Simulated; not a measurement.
An input:

Input:
```yaml
crystal:
  lattice:
    - [0.0, 3.204340362, 3.204340362]
    - [3.204340362, 0.0, 3.204340362]
    - [3.204340362, 3.204340362, 0.0]
  atoms:
    - { symbol: Te, position: [0.75, 0.75, 0.75] }
    - { symbol: Cd, position: [0.0, 0.0, 0.0] }
kpoints:
  mp_grid: { grid: [8, 8, 8] }
  band_path:
    path:
      - [[0.0, 0.0, 0.0], [0.5, 0.0, 0.5], [0.625, 0.25, 0.625]]  # Γ-X-U
      - [[0.375, 0.375, 0.75], [0.0, 0.0, 0.0], [0.5, 0.5, 0.5], [0.5, 0.25, 0.75], [0.5, 0.0, 0.5]]  # K-Γ-L-W-X
      - [VBM, CBM]
    npoints: 18
basis: { xc_grid: 2 }
hamiltonian:
  xc: lda
  pseudopotentials: { kind: paw }
scf:
  n_extra_bands: 8
  convergence: { dr2_threshold: 0.0000000001 }
  occupations: { method: fixed }
checkpoint: { write: static.run }
output:
  forces: true
  stress: true
  eigenvalues: true
  cutoff_correction: 700 eV
  dos:
    e_range: [-15.0, 12.0]
    de: 0.05
    nscf_kmesh: { grid: [11, 11, 11] }
    projected: { site_lists: { cell: [Cd, Te] } }
```

Problem. How many symmetry operations and irreducible k-points will the run report?

Solution. 24 operations, 29 of 512 k-points.

Problem. With a cutoff of 420 eV, how many plane waves at Γ?

Solution. 1243.

It took very roughly 26 core-seconds on shared server cores.

Space group F-43m (zinc blende). Symmetry was held in the LDA relaxation; of distortions, only those at the zone centre were tested. Scalar-relativistic: spin–orbit coupling is off unless named, which matters more the heavier the elements.

Potentials: the later of the program's two PAW sets.

The program is a plane-wave DFT code.
